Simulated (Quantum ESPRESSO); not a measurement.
Field gradients of CaCl$_{2}$ from PBE PAW (JTH datasets; density from pw.x of a modified build of Quantum ESPRESSO, gradients reconstructed from it by a script). The input of pw.x:

```
&CONTROL
  calculation = 'scf'
  prefix = 'x'
  pseudo_dir = './pseudo'
  outdir = './out'
  tprnfor = .true.
/
&SYSTEM
  ibrav = 0
  nat = 6
  ntyp = 2
  ecutwfc = 50
  ecutrho = 200
  occupations = 'fixed'
  nbnd = 28
/
&ELECTRONS
  conv_thr = 1e-11
/
ATOMIC_SPECIES
Ca 40.078 Ca.GGA_PBE-JTH.UPF
Cl 35.450 Cl.GGA_PBE-JTH.UPF
CELL_PARAMETERS angstrom
    6.311360000000     0.000000000000     0.000000000000
    0.000000000000     6.465670000000     0.000000000000
    0.000000000000     0.000000000000     4.178790000000
ATOMIC_POSITIONS crystal
Ca     0.500000000000     0.500000000000     0.500000000000
Ca     0.000000000000     0.000000000000     0.000000000000
Cl     0.782246517454     0.181516724145     0.500000000000
Cl     0.217753482546     0.818483275855     0.500000000000
Cl     0.282246517454     0.318483275855     0.000000000000
Cl     0.717753482546     0.681516724145     0.000000000000
K_POINTS automatic
4 4 6 0 0 0
```
The cell was made here from a computed Materials Project entry: Cl3 and its equivalents moved by 0.04 Å along (0.06, 1.00, 0.00), space group kept. The parent is CaCl2 in Pnnm; whether this form has been observed was not checked. Stability against distortions was not tested.

Vzz is the sum of three terms, each taken along its main axis: the smooth valence density, the ions (nucleus and frozen core) with the augmentation charges of all other spheres, and the all-electron minus smooth density in the atom's own sphere. The split hangs on the datasets.  Cores are frozen. Against all-electron runs on small test molecules, this scheme's |Vzz| missed by −3 to −9 % on Cl. Ca had no test against all-electron runs.

```csv
site,smooth valence density,ions and other spheres,own sphere,Vzz (a.u.)
"Ca (atoms 1, 2)",0.055,-0.055,___,___
"Cl (atoms 3, 4, 5, 6)",0.149,-0.181,___,___
```

**Question.** Fill in the missing entries.

**Answer.** 
- Ca (atoms 1, 2), own sphere: 0.092
- Ca (atoms 1, 2), Vzz (a.u.): 0.092
- Cl (atoms 3, 4, 5, 6), own sphere: -0.502
- Cl (atoms 3, 4, 5, 6), Vzz (a.u.): -0.534
